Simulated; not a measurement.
CdSe (zinc blende, space group No. 216) at seven volumes, the unnamed program at the HSE06 level (PAW), scaled uniformly. One row is withheld.

| V (Å³/atom) | P (GPa) | gap on the k-mesh (eV) |
|---|---|---|
| 26.388 | 5.87 | 1.70 |
| 27.258 | 3.57 | 1.62 |
| 28.128 | 1.63 | 1.55 |
| 28.998 | -0.01 | 1.47 |
| 29.868 | -1.40 | 1.40 |
| 30.738 | -2.58 | 1.33 |
| 31.608 | ? | ? |

Task: Fit the shown pressures and predict the withheld one.

Result: P = (3/2)B₀(x^(7/2) − x^(5/2))[1 + (3/4)(B′ − 4)(x − 1)] with x = (V₀/V)^(2/3). Least squares on the six rows gives V₀ = 28.992 Å³/atom, B₀ = 50.3 GPa, B′ = 4.54. At V = 31.608, x = 0.9440 and P = -3.57 GPa. The run itself gave -3.58 GPa.

Task: Do the same for the gap.

Result: A parabola in y = ln(V/V₀) gives E_g = 1.47 + (-2.4)y + (0)y² eV; at y = 0.0864 that is 1.26 eV. The run gave 1.26 eV.

Space group F-43m (zinc blende). The cell was relaxed with HSE06 under the symmetry of its start. Spin–orbit coupling is left out wherever it is not named.

Potentials: the later of the program's two PAW sets.
